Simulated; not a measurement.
Input:

ZnSnP$_{2}$ (chalcopyrite)

```cif
data_P8Sn4Zn4
_chemical_formula_sum 'Zn4 Sn4 P8'
_space_group_name_H-M_alt 'I-42d'
_space_group_IT_number 122
_space_group_name_Hall 'I -4 2bw'
_cell_length_a 5.70234
_cell_length_b 5.70234
_cell_length_c 11.43555
_cell_angle_alpha 90.000
_cell_angle_beta 90.000
_cell_angle_gamma 90.000
loop_
_atom_site_label
_atom_site_type_symbol
_atom_site_symmetry_multiplicity
_atom_site_Wyckoff_symbol
_atom_site_fract_x
_atom_site_fract_y
_atom_site_fract_z
_atom_site_occupancy
Zn1 Zn 4 a 0.00000 0.00000 0.00000 1
Sn1 Sn 4 b 0.00000 0.00000 0.50000 1
P1 P 8 d 0.25000 0.27223 0.37500 1
```
(The calculation used a cell of 8 atoms; values per cell refer to that cell.)

This relaxed cell (volume V₀) is scaled evenly in all directions, its shape held. The atoms relax within the cell's symmetry.

Computed with PBE (plane waves to 420 eV, PAW, scalar-relativistic). k mesh 8×8×8 (Γ-centred), Fermi-Dirac smearing 0.05 eV. E stands for the smeared free energy. Stress and pressure are positive under compression. With the shape held, the modulus is that of even scaling; a crystal free to change shape is softer. Relaxed ZnSnP2 has the space group of a phase filed in the COD or a table of measured cells, and wasn't matched to it further. ZnSnP2 was relaxed with its symmetry unable to fall. The zero of ΔE is the relaxed starting cell.

The scan covers V/V₀ from 0.900 to 1.100 in 13 points.

Q: What pressure does the cell carry at V/V₀ = 0.900?

A: 8.70 GPa.

Q: What is ΔE at V/V₀ = 0.900?

A: 57.2 meV/atom.

Q: What is ΔE at V/V₀ = 1.100?

A: 39.3 meV/atom.

(A scan under strain: stresses follow from slopes of the energy per volume, elastic moduli from its curvatures.)
